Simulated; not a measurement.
## ThGe (Fm-3m): the size of the finite step

```xyz
2
Lattice="0.0000 3.0230 3.0230 3.0230 0.0000 3.0230 3.0230 3.0230 0.0000" Properties=species:S:1:pos:R:3 pbc="T T T"
Th    3.0230    3.0230    3.0230
Ge    0.0000    0.0000    0.0000
```

The conventional cell has a = 6.046 Å, b = 6.046 Å, c = 6.046 Å, α = 90.00°, β = 90.00°, γ = 90.00°. Around Th (atom 1) lie 6 Ge at 3.02 Å. Ge (atom 2) has 6 Th at 3.02 Å as nearest neighbours.

Level of theory, where no other is named: PBEsol, PAW on the program's default frozen-core files (fitted under PBE), scalar-relativistic. k mesh 12×12×12, strains of ±0.005, Fermi-Dirac smearing of 0.100 eV, cutoff 420 eV. The lattice is the database's; the atoms were relaxed by PAW.

Elastic constants come from stresses at strains of ±0.005 (two-point stencil): C11 = 210.4, C12 = 26.2, C44 = 25.3 GPa. What does an amplitude of 0.0002 give?

C11 = 210.7, C12 = 26.4, C44 = 25.6 GPa. Nothing moves by 1 %. Steps under 0.001 aren't safe in general, since the basis can change from cell to cell and the noise grows as 1/δ.

Limits of these numbers: frozen-core PAW files fitted under PBE, their cores solved anew for the functional of the run; responses of metals move with mesh and smearing; no spin-orbit coupling on heavy atoms.

Run times: of two timed runs behind this (PBEsol elastic-constant; inputs of 2 atoms), the shorter took 39 s of wall time and the longer 44 s, on one thread of Intel Xeon Platinum 8488C (Sapphire Rapids). Launch command: `dft run input.yaml --threads 1 --pin off --max-ram 2048MiB --backend cpu --events-out ev --progress --plain --runs-dir out`. The hosts were shared with other jobs. The program was a development build.
